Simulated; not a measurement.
W₂CO₂:
```yaml
crystal:
  lattice:
    - [3.09048, 0.00000, 0.00000]
    - [-1.54524, 2.67643, 0.00000]
    - [0.00000, 0.00000, 35.00000]
  atoms:
    - { symbol: O, position: [0.33333, 0.66667, 0.43653] }
    - { symbol: W, position: [0.66667, 0.33333, 0.46861] }
    - { symbol: C, position: [0.00000, 0.00000, 0.50000] }
    - { symbol: W, position: [0.33333, 0.66667, 0.53139] }
    - { symbol: O, position: [0.66667, 0.33333, 0.56347] }
```
The layer is periodic in x and y and isolated along z.

Relaxed with r²SCAN+D4.

**Question.** All from the unnamed program at the r²SCAN+D4 level (PAW), unless another level is named. Give the electronic character.

**Answer.** metallic.

**Question.** Predict the work function.

**Answer.** 5.96 eV.

**Question.** Give the gap with spin–orbit coupling.

**Answer.** none.

Space group P-3m1 (M2XT2 MXene (fcc sites)-type). The layer was typed in or built on a layer type; whether it exists free-standing was not checked. The cell was relaxed with r²SCAN+D4 under the symmetry of its start; whether a distortion lowers the energy is not shown. Oxygen was put on the fcc hollows only. The hcp hollows, above carbon, were not compared; they may be lower in energy, and the metallic character and the missing gap hold for the fcc sites alone. The run is not spin-polarised. No Hubbard U is applied. Spin–orbit coupling is left out wherever it is not named.

Potentials: the later of the program's two PAW sets.
